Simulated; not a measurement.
Relaxation of LiNiP

Computed with DFT PBE, scalar-relativistic, plane waves, PAW. Run with 420 eV cutoff, 12×12×16 k-mesh, Gaussian smearing of 0.10 eV, no spin polarisation.

What was changed in BaLiP: Ba → Ni on all its sites, cell and atoms relaxed.

Input:

```yaml
crystal:
  lattice:
    - [3.9495809007, 0.0, 0.0]
    - [-1.9747904504, 3.4204373943, 0.0]
    - [0.0, 0.0, 2.5532276352]
  atoms:
    - { symbol: Ni, position: [0.0, 0.0, 0.0] }
    - { symbol: Li, position: [0.3333333333, 0.6666666667, 0.5] }
    - { symbol: P, position: [0.6666666667, 0.3333333333, 0.5] }
basis:
  ecutwfc: 420
kpoints:
  mp_grid: { grid: [12, 12, 16] }
hamiltonian:
  xc: pbe
scf:
  occupations: { method: gaussian, width: 0.1 }
output:
  forces: true
  stress: true
  eigenvalues: true
relax:
  adjacent_minimum: "off"
  f_tol: 0.01
  max_steps: 60
  cell: { stress_tol: 0.1 }
```

F is the free energy. Steps run on the plane waves of an earlier cell, but the last one, and at times one on the way, on a freshly chosen basis, so a repeated geometry can differ a little in energy.

Steps:

| step | F − F(1) (eV) | largest force component (eV/Å) | V (Å³/atom) | P (GPa) |
| --- | --- | --- | --- | --- |
| 1 | 0.0000 | 0.000 | 11.497 | -0.19 |
| 2 | -0.0011 | 0.000 | 11.489 | -0.11 |
| 3 | -0.0014 | 0.000 | 11.478 | 0.00 |
| 4 | -0.0014 | 0.000 | 11.478 | 0.00 |

Relaxed structure:

```
CELL_PARAMETERS angstrom
3.93443 0.00000 0.00000
-1.96722 3.40732 0.00000
0.00000 0.00000 2.56856
ATOMIC_POSITIONS crystal
Ni 0.00000 0.00000 0.00000
Li 0.33333 0.66667 0.50000
P 0.66667 0.33333 0.50000
```

It takes space group P-6m2 (No. 187, hexagonal). Conventional cell: a = 3.934 Å, b = 3.934 Å, c = 2.569 Å, α = 90.00°, β = 90.00°, γ = 120.00°. Ni (site symmetry -6m2) has 2 Ni at 2.57 Å and 6 Li at 2.61 Å and 6 P at 2.61 Å as nearest neighbours. Li (site symmetry -6m2) is surrounded by 3 P at 2.27 Å and 2 Li at 2.57 Å and 6 Ni at 2.61 Å. P (site symmetry -6m2) is surrounded by 3 Li at 2.27 Å and 2 P at 2.57 Å and 6 Ni at 2.61 Å.

The run converged. The run took of the order of 40 core-seconds.